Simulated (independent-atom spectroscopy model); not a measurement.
## X-ray reflectivity of Cu / Si

Model calculation of the specular X-ray reflectivity by Parratt recursion with Névot-Croce roughness and Henke factors; no beam divergence or background; θ is the grazing angle of incidence, not 2θ. Photon energy 6930.3 eV; layers from the top.

```csv
layer,density (g/cm³),thickness (nm),roughness of its top (nm)
Cu,8.77,2.71,0.7
Si,2.33,substrate,0.84
```

(θ (°), log₁₀ R): (0.100, -0.01), (0.150, -0.01), (0.200, -0.02), (0.250, -0.05), (0.300, -0.40), (0.350, -0.61), (0.400, -0.78), (0.450, -0.92), (0.500, -1.06), (0.550, -1.19), (0.600, -1.31), (0.650, -1.44), (0.700, -1.56), (0.750, -1.68), (0.800, -1.80), (0.850, -1.92), (0.900, -2.04), (0.950, -2.17), (1.000, -2.30), (1.050, -2.43), (1.100, -2.56), (1.150, -2.70), (1.200, -2.84), (1.250, -2.98), (1.300, -3.13), (1.350, -3.29), (1.400, -3.45), (1.450, -3.61), (1.500, -3.79), (1.550, -3.96), (1.600, -4.15), (1.650, -4.33), (1.700, -4.52), (1.750, -4.71), (1.800, -4.88), (1.850, -5.04), (1.900, -5.17), (1.950, -5.27), (2.000, -5.35), (2.050, -5.41), (2.100, -5.46), (2.150, -5.51), (2.200, -5.56), (2.250, -5.61), (2.300, -5.67), (2.350, -5.74), (2.400, -5.82), (2.450, -5.90), (2.500, -5.98), (2.550, -6.07), (2.600, -6.17), (2.650, -6.28), (2.700, -6.39), (2.750, -6.50), (2.800, -6.62), (2.850, -6.75), (2.900, -6.87), (2.950, -7.01), (3.000, -7.14), (3.050, -7.28)

The reflectivity stays below one half from 0.3° on. Away from its ends the grid shows no minima deeper than 0.02 in log₁₀ R, and log₁₀ R is -7.3 at 3.05°.
